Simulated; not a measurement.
# Ag started on a Ga site in zincblende GaAs, 64 atoms, charge 0

The calculation used DFT, PBEsol, PAW, plane waves.

Command:

```sh
dft run in.yaml --threads 4 --pin off --max-ram 42750MiB --runs-dir r --events-out ev --progress --plain --backend cuda --devices 0, --max-vram 37GiB
```

The input less its lattice and atoms (starting moments on atoms near the defect: 2 μB in all):

```yaml
crystal:
  symmetry: { detect: false }
kpoints:
  mp_grid: { grid: [1, 1, 1], shift: [0.25, 0.25, 0.25] }
hamiltonian:
  xc: pbesol
magnetization:
  spin_polarized: true
scf:
  occupations: { method: fermi_dirac, width: 0.01 }
relax:
  f_tol: 0.03
  max_steps: 80
  escape_saddle: false
  adjacent_minimum: "off"
output:
  forces: true
  eigenvalues: true
  populations: true
  write_density: true
  write_potential: true
  elf: true
  volumetric_format: npy
```

Start:

```
Ga Ag As
1.0
    11.32000    0.00000    0.00000
     0.00000   11.32000    0.00000
     0.00000    0.00000   11.32000
Ga Ag As
31 1 32
Direct
  0.00022 0.99877 0.00208
  0.99929 0.00037 0.50089
  0.99728 0.50270 0.00040
  0.00132 0.49910 0.49941
  0.49997 0.99871 0.00055
  0.50127 0.00363 0.49943
  0.50305 0.49950 0.00064
  0.25130 0.25015 0.00182
  0.25029 0.25174 0.50029
  0.24886 0.74821 0.00077
  0.24972 0.75033 0.50181
  0.74676 0.24918 0.00150
  0.74768 0.25364 0.50223
  0.74839 0.75190 0.00338
  0.75142 0.75137 0.50399
  0.25337 0.00089 0.25051
  0.25264 0.00176 0.75013
  0.24766 0.49900 0.25359
  0.24699 0.50160 0.75027
  0.74626 0.99967 0.25191
  0.75114 0.99801 0.75063
  0.74948 0.49764 0.24924
  0.74691 0.50130 0.75162
  0.99980 0.24784 0.25077
  0.99875 0.25174 0.75169
  0.00100 0.74833 0.25247
  0.00059 0.75168 0.75004
  0.50054 0.24581 0.25307
  0.49923 0.25070 0.75085
  0.49971 0.75100 0.24824
  0.49987 0.75086 0.74923
  0.49803 0.50074 0.49853
  0.12393 0.12579 0.12535
  0.12642 0.12460 0.62327
  0.12632 0.62465 0.12388
  0.12420 0.62555 0.62470
  0.62545 0.12679 0.12554
  0.62725 0.12049 0.62588
  0.62789 0.62310 0.12424
  0.62786 0.62615 0.62548
  0.37285 0.37423 0.12768
  0.37539 0.37596 0.62265
  0.37445 0.87747 0.12712
  0.37452 0.87100 0.62371
  0.87523 0.37356 0.12183
  0.87227 0.37426 0.62346
  0.87611 0.87259 0.12395
  0.87330 0.87428 0.62588
  0.37620 0.12692 0.37323
  0.37378 0.12680 0.87502
  0.37396 0.62292 0.37583
  0.37388 0.62732 0.87492
  0.87536 0.12719 0.37585
  0.87450 0.12278 0.87358
  0.87331 0.62476 0.37281
  0.87477 0.62514 0.87589
  0.12396 0.37481 0.37446
  0.12409 0.37486 0.87401
  0.12470 0.87247 0.37538
  0.12290 0.87470 0.87521
  0.62531 0.37401 0.37256
  0.62575 0.37530 0.87747
  0.62362 0.87483 0.37429
  0.62410 0.87630 0.87345
```

Steps:

```tsv
step	energy less the first (eV)	largest force component (eV/Å)
start	0.000	0.657
1	-0.404	0.159
2	-0.427	0.033
3	-0.428	0.010
```

A structure on the way, about -0.43 eV from the start:

```xyz
64
Lattice="11.3200 0.0000 0.0000 0.0000 11.3200 0.0000 0.0000 0.0000 11.3200" Properties=species:S:1:pos:R:3 pbc="T T T"
Ga   11.3190    0.0002    0.0049
Ga   11.3152    0.0046    5.6819
Ga   11.3094    5.6842    0.0012
Ga   11.3168    5.6575    5.6568
Ga    5.6841   11.3152   11.3186
Ga    5.6598    0.0024    5.6588
Ga    5.6563    5.6560    0.0013
Ga    2.8357    2.8429    0.0156
Ga    2.8139    2.8237    5.6857
Ga    2.8321    8.4778   11.3165
Ga    2.8291    8.4979    5.6624
Ga    8.4805    2.8367    0.0030
Ga    8.4920    2.8451    5.6666
Ga    8.4885    8.4910    0.0044
Ga    8.4876    8.4849    5.7129
Ga    2.8392    0.0041    2.8373
Ga    2.8352   11.3162    8.4907
Ga    2.8158    5.6714    2.8235
Ga    2.8279    5.6558    8.4951
Ga    8.4820   11.3116    2.8423
Ga    8.4880   11.3189    8.4946
Ga    8.4893    5.6554    2.8385
Ga    8.4809    5.7077    8.4906
Ga    0.0041    2.8295    2.8392
Ga   11.3137    2.8351    8.4956
Ga   11.3148    8.4847    2.8417
Ga   11.3159    8.4932    8.4941
Ga    5.6697    2.8130    2.8285
Ga    5.6509    2.8320    8.4959
Ga    5.6538    8.4931    2.8375
Ga    5.7013    8.4832    8.4832
Ag    5.6458    5.6624    5.6513
As    1.4149    1.4141    1.4179
As    1.3987    1.4030    7.0872
As    1.3991    7.0775    1.4065
As    1.4114    7.0727    7.0748
As    7.0754    1.3999    1.4095
As    7.0700    1.4191    7.0762
As    7.0692    7.0708    1.4199
As    7.0810    7.0802    7.0820
As    4.2491    4.2481    1.4284
As    4.2018    4.2044    7.0912
As    4.2384    9.9116    1.4051
As    4.2542    9.8980    7.0799
As    9.9119    4.2386    1.4114
As    9.8968    4.2595    7.0857
As    9.9012    9.9021    1.4206
As    9.9117    9.9161    7.0774
As    4.2392    1.4208    4.2540
As    4.2371    1.4073    9.9211
As    4.1920    7.0940    4.2009
As    4.2521    7.0741    9.8949
As    9.9051    1.4097    4.2445
As    9.8977    1.4147    9.9093
As    9.8904    7.0770    4.2589
As    9.9065    7.0789    9.9145
As    1.4177    4.2420    4.2488
As    1.4033    4.2414    9.9210
As    1.4037    9.9185    4.2422
As    1.4145    9.9004    9.9058
As    7.0850    4.2019    4.2055
As    7.0742    4.2520    9.8967
As    7.0749    9.8908    4.2597
As    7.0742    9.9074    9.9110
```

End:

```
Ga Ag As
1.0
    11.32000    0.00000    0.00000
     0.00000   11.32000    0.00000
     0.00000    0.00000   11.32000
Ga Ag As
31 1 32
Cartesian
  11.3195 0.0022 0.0050
  11.3144 11.3197 5.6834
  11.3138 5.6819 0.0004
  11.3162 5.6567 5.6585
  5.6799 11.3185 11.3195
  5.6550 11.3193 5.6588
  5.6540 5.6562 0.0021
  2.8335 2.8391 0.0132
  2.8153 2.8198 5.6814
  2.8334 8.4854 11.3198
  2.8310 8.4945 5.6634
  8.4833 2.8368 0.0010
  8.4899 2.8379 5.6647
  8.4894 8.4929 0.0025
  8.4839 8.4853 5.7124
  2.8347 0.0068 2.8391
  2.8341 11.3145 8.4910
  2.8157 5.6735 2.8222
  2.8319 5.6573 8.4954
  8.4837 11.3146 2.8403
  8.4889 11.3183 8.4955
  8.4890 5.6582 2.8382
  8.4827 5.7065 8.4905
  0.0044 2.8351 2.8399
  11.3130 2.8340 8.4919
  11.3136 8.4864 2.8400
  11.3159 8.4923 8.4951
  5.6716 2.8171 2.8245
  5.6539 2.8329 8.4959
  5.6548 8.4927 2.8380
  5.7037 8.4844 8.4888
  5.6492 5.6583 5.6546
  1.4124 1.4148 1.4186
  1.3991 1.4013 7.0855
  1.3988 7.0794 1.4059
  1.4120 7.0720 7.0756
  7.0769 1.4013 1.4069
  7.0696 1.4152 7.0763
  7.0695 7.0728 1.4182
  7.0794 7.0805 7.0856
  4.2452 4.2465 1.4273
  4.1990 4.2013 7.0920
  4.2373 9.9150 1.4085
  4.2538 9.8947 7.0822
  9.9121 4.2400 1.4105
  9.8934 4.2560 7.0837
  9.9011 9.9034 1.4196
  9.9101 9.9129 7.0802
  4.2415 1.4217 4.2511
  4.2351 1.4076 9.9193
  4.1936 7.0921 4.2022
  4.2516 7.0771 9.8976
  9.9095 1.4081 4.2436
  9.8988 1.4150 9.9079
  9.8907 7.0781 4.2585
  9.9081 7.0780 9.9153
  1.4191 4.2449 4.2499
  1.4036 4.2396 9.9186
  1.4035 9.9159 4.2429
  1.4130 9.9019 9.9069
  7.0858 4.2008 4.2046
  7.0745 4.2535 9.8972
  7.0754 9.8924 4.2591
  7.0739 9.9110 9.9147
```

Self-consistency was reached.

Time: 15 s of wall time on one NVIDIA H100 with 4 processor threads, on a host shared with other runs; peak host memory 1.8 GiB.

Problem. How much energy did the relaxation gain, and which atom moved most?

Solution. 0.43 eV in 3 steps, from a start with small random displacements; atom 42 (As) moved 0.09 Å, the median atom 0.03 Å (drift of the whole cell removed).

The moment started at 2 μB and ended at 2.0 μB; no other spin state is shown. The one k point has no symmetry partners, which can distort the end along one axis.
